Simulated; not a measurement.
VOCl3 on a (110) slab of InSb (F-43m (No. 216)), 3 planes, outer planes InSb (top) and InSb (bottom), 1 a cell of 60.6 Å², relaxed and still whole (its atoms last):

```xyz
17
Lattice="9.2586 0.0000 0.0000 0.0000 6.5469 0.0000 0.0000 0.0000 24.9226" Properties=species:S:1:pos:R:3 pbc="T T T"
In    2.3147    3.2734    8.0000
In    6.9440    3.2734    8.0000
Sb    4.6293    1.6367    8.0000
Sb    0.0000    1.6367    8.0000
In    4.6104    0.6054   10.6856
In   -0.0047    0.3732   10.5241
Sb    6.8726    5.3593   10.0458
Sb    2.3626    5.3329   10.0579
In    6.9062    3.4777   12.2111
In    2.3924    3.4670   12.2535
Sb   -0.0027    1.9440   12.8358
Sb    4.6539    1.9962   13.1960
V    -0.4639    6.1231   14.4923
O    -1.4297    5.3348   13.4623
Cl    1.7689    5.7916   13.7294
Cl   -0.0204    4.7103   16.1118
Cl   -1.7337    7.5226   15.5970
```

Method: DFT PBE+D3(BJ), scalar-relativistic, plane waves, PAW. Plane waves to 420 eV, a k mesh through Γ of 2×3×1 on the computed 17-atom cell and Gaussian smearing (0.10 eV); no spin polarisation. The cell repeats along c with a dipole correction in the vacuum.

It binds with 1.22 eV a molecule against the clean slab and the free molecule (no zero-point or thermal terms); its shortest contact is O–In 2.42 Å. Take first-order desorption with no barrier to adsorption, no reaction on the face and an assumed prefactor of 10^13 s⁻¹.

Q: How long does a molecule stay at 473 K?

A: τ = ν⁻¹·exp(E/k_BT) with k_BT = 0.0408 eV: E/k_BT = 29.9, so τ ≈ 1×10^0 s. It leaves within a purge of seconds.

Q: Where does its peak lie in a desorption experiment heated at 1 K/s?

A: The peak obeys E/(k_B·T_p²) = (ν/β)·exp(−E/k_BT_p). Solving gives T_p ≈ 435 K (E/k_BT_p = 32.5). An error of 0.1 eV in E moves it by about 36 K, and larger molecules have larger prefactors, which lowers it.

Q: Is this physisorption or chemisorption?

A: The tightest contact, V–Sb 2.93 Å, is 1.00 times the sum of covalent radii, and deformation and lateral interaction add up to +1.21 eV. This is chemisorption.

The clean reference is an ideal cut relaxed in this small cell. Real faces with dangling bonds reconstruct or are passivated, and a lower clean face would weaken the binding, shorten τ and lower T_p.

The molecule may also break up before it leaves, which wasn't tried.

Spin polarisation was left out, and a magnetic state may lie lower.

Wall times, where recorded: PBE+D3(BJ) cell relaxation (2 atoms), 9.5 s; PBE+D3(BJ) single point (3 runs, 5 to 17 atoms), 4.4 to 22 s each; PBE+D3(BJ) relaxation (5 runs, 5 to 17 atoms), 10 s to 31 min each. They ran on 4 threads of various AMD EPYC, Arm Neoverse and Intel Xeon processors. Launch command of the longest: `dft run input.yaml --threads 4 --pin off --max-ram 10240MiB --backend cpu --events-out ev --progress --plain --runs-dir out`. This isn't a like-for-like benchmark. The hosts were shared, so the times are rough. The program was a development build.
